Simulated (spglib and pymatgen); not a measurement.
Given:

```
CELL_PARAMETERS angstrom
      3.80954     0.00000     0.00000
     -1.90477     3.29916     0.00000
      0.00000     0.00000    43.62733
ATOMIC_POSITIONS crystal
  Zn 0.00000 0.00000 0.14290
  Zn 0.66667 0.33333 0.07150
  Zn 0.00000 0.00000 0.57140
  Zn 0.00000 0.00000 0.78570
  Zn 0.33333 0.66667 0.71430
  Zn 0.33333 0.66667 0.28570
  Zn 0.66667 0.33333 0.21440
  Zn 0.66667 0.33333 0.64300
  Zn 0.33333 0.66667 0.42860
  Zn 0.00000 0.00000 0.92860
  Zn 0.66667 0.33333 0.49990
  Zn 0.00000 0.00000 0.35720
  Zn 0.33333 0.66667 0.00010
  Zn 0.33333 0.66667 0.85720
  S  0.33333 0.66667 0.76780
  S  0.00000 0.00000 0.98220
  S  0.00000 0.00000 0.19650
  S  0.66667 0.33333 0.69640
  S  0.33333 0.66667 0.91070
  S  0.33333 0.66667 0.48210
  S  0.00000 0.00000 0.41080
  S  0.33333 0.66667 0.33920
  S  0.66667 0.33333 0.55340
  S  0.00000 0.00000 0.83930
  S  0.33333 0.66667 0.05360
  S  0.66667 0.33333 0.26780
  S  0.00000 0.00000 0.62500
  S  0.66667 0.33333 0.12500
```

Question: Reduce this cell to its standard setting and name the space group.

Answer: Trigonal, point group 3m, Pearson symbol hP28; the primitive cell holds 28 atoms. Sites, in one of the equivalent choices of origin:

Space group P3m1 (No. 156); a = b = 3.810 Å, c = 43.627 Å, α = β = 90.00°, γ = 120.00°

| atom | site | symmetry | x | y | z |
|---|---|---|---|---|---|
| Zn | 1a | 3m. | 0.0000 | 0.0000 | 0.1429 |
| Zn | 1c | 3m. | 0.6667 | 0.3333 | 0.0715 |
| Zn | 1a | 3m. | 0.0000 | 0.0000 | 0.5714 |
| Zn | 1a | 3m. | 0.0000 | 0.0000 | 0.7857 |
| Zn | 1b | 3m. | 0.3333 | 0.6667 | 0.7143 |
| Zn | 1b | 3m. | 0.3333 | 0.6667 | 0.2857 |
| Zn | 1c | 3m. | 0.6667 | 0.3333 | 0.2144 |
| Zn | 1c | 3m. | 0.6667 | 0.3333 | 0.6430 |
| Zn | 1b | 3m. | 0.3333 | 0.6667 | 0.4286 |
| Zn | 1a | 3m. | 0.0000 | 0.0000 | 0.9286 |
| Zn | 1c | 3m. | 0.6667 | 0.3333 | 0.4999 |
| Zn | 1a | 3m. | 0.0000 | 0.0000 | 0.3572 |
| Zn | 1b | 3m. | 0.3333 | 0.6667 | 0.0001 |
| Zn | 1b | 3m. | 0.3333 | 0.6667 | 0.8572 |
| S | 1b | 3m. | 0.3333 | 0.6667 | 0.7678 |
| S | 1a | 3m. | 0.0000 | 0.0000 | 0.9822 |
| S | 1a | 3m. | 0.0000 | 0.0000 | 0.1965 |
| S | 1c | 3m. | 0.6667 | 0.3333 | 0.6964 |
| S | 1b | 3m. | 0.3333 | 0.6667 | 0.9107 |
| S | 1b | 3m. | 0.3333 | 0.6667 | 0.4821 |
| S | 1a | 3m. | 0.0000 | 0.0000 | 0.4108 |
| S | 1b | 3m. | 0.3333 | 0.6667 | 0.3392 |
| S | 1c | 3m. | 0.6667 | 0.3333 | 0.5534 |
| S | 1a | 3m. | 0.0000 | 0.0000 | 0.8393 |
| S | 1b | 3m. | 0.3333 | 0.6667 | 0.0536 |
| S | 1c | 3m. | 0.6667 | 0.3333 | 0.2678 |
| S | 1a | 3m. | 0.0000 | 0.0000 | 0.6250 |
| S | 1c | 3m. | 0.6667 | 0.3333 | 0.1250 |

The structure is the DFT-relaxed one (GGA, GGA+U or r2SCAN) of Materials Project entry mp-557054. Worked out with spglib and pymatgen to 0.01 Å.
